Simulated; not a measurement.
Consider the following.

KNdO2:
```xyz
4
Lattice="1.8026 1.0407 6.2011 -1.8026 1.0407 6.2011 0.0000 -2.0815 6.2011" Properties=species:S:1:pos:R:3 pbc="T T T"
K      0.0000     0.0000     0.0000
Nd     0.0000     0.0000     9.3017
O      0.0000     0.0000    14.3202
O      0.0000     0.0000     4.2831
```
The run started spin-polarised and ended ferromagnetic.

This is the r²SCAN-relaxed structure. Tensor components refer to the Cartesian frame of this cell.

Task: All from plane-wave PAW r²SCAN, unless another level is named. Give the band gap.

Result: 2.01 eV (smallest direct gap along the standard path 2.03 eV).

Task: Give the conduction-band minimum.

Result: off the standard path, at k = (0.146, 0.479, -0.188).

Task: Next, the valence-band maximum?

Result: at F.

Space group R-3m. The workflow started from a Materials Project entry (that database holds measured and hypothetical structures alike); the Crystallography Open Database copy checked does not list it. Whether it is the stable phase at ambient conditions was not checked. Symmetry was held in the r²SCAN relaxation; whether a distortion lowers the energy is not shown. Spin order of the final state: ferromagnetic, the only order run, not a proven ground state. The cell computed holds one magnetic atom, so no antiferromagnetic order was within reach. Caveat: open 4f shells can settle in a state that is not the lowest. Other orbital occupations within this spin state were not tried. No Hubbard U is applied. Scalar-relativistic: spin–orbit coupling is off unless named, which matters more the heavier the elements.

Potentials: the later of the program's two PAW sets.
